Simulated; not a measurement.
LiCl (rock salt, Fm-3m) at seven volumes, LDA in a plane-wave PAW code, scaled uniformly. One row is withheld.

```
V (Å³/atom)  P (GPa)  gap on the k-mesh (eV)
-----------  -------  ----------------------
13.915             ?                       ?
14.374          2.90                    6.54
14.833          1.34                    6.51
15.291          0.01                    6.48
15.750         -1.13                    6.40
16.209         -2.09                    6.22
16.667         -2.91                    6.05
```

Question: Fit the shown pressures and predict the withheld one.

Answer: P = (3/2)B₀(x^(7/2) − x^(5/2))[1 + (3/4)(B′ − 4)(x − 1)] with x = (V₀/V)^(2/3). Least squares on the six rows gives V₀ = 15.294 Å³/atom, B₀ = 40.8 GPa, B′ = 4.37. At V = 13.915, x = 1.0650 and P = 4.74 GPa. The run itself gave 4.74 GPa.

Question: Do the same for the gap.

Answer: A parabola in y = ln(V/V₀) gives E_g = 6.48 + (-2.6)y + (-28)y² eV; at y = -0.0945 that is 6.47 eV. The run gave 6.56 eV, so one smooth curve does not hold; the edges may move to other bands or points.

The cell was relaxed with LDA under the symmetry of its start; phonons on a q-mesh show no instability.

Potentials: the later of the program's two PAW sets.
